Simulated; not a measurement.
The relaxed structure here is a generated cell of P: the first start was made by placing the elements on the sites of a structure type, and the end was not matched to a known phase here, so it may be hypothetical. Known forms of P include space group No. 64.

A relaxed structure of P. Space group Pm-3m (No. 221), AFLOW prototype A_cP1_221_a (A_h). All values below come from PBE (plane waves to 420 eV, PAW, scalar-relativistic).

```cif
data_P
_chemical_formula_sum 'P1'
_space_group_name_H-M_alt 'P 1'
_space_group_IT_number 1
_cell_length_a 2.44916
_cell_length_b 2.44916
_cell_length_c 2.44916
_cell_angle_alpha 90.000
_cell_angle_beta 90.000
_cell_angle_gamma 90.000
loop_
_space_group_symop_operation_xyz
  'x, y, z'
loop_
_atom_site_label
_atom_site_type_symbol
_atom_site_fract_x
_atom_site_fract_y
_atom_site_fract_z
_atom_site_occupancy
P1 P 0.50000 0.50000 0.50000 1
```

For P, the volume per atom is 14.69 Å³ and the density is 3.50 g/cm³. The shortest distances is P–P 2.45 Å and the k-mesh is 19×19×19.

No spin polarisation in the result. The relaxed primitive cell holds an odd number of electrons. A magnetic state may lie lower.

The run could not lose the symmetry of its start: the end is stationary, and may be a saddle point rather than a minimum.
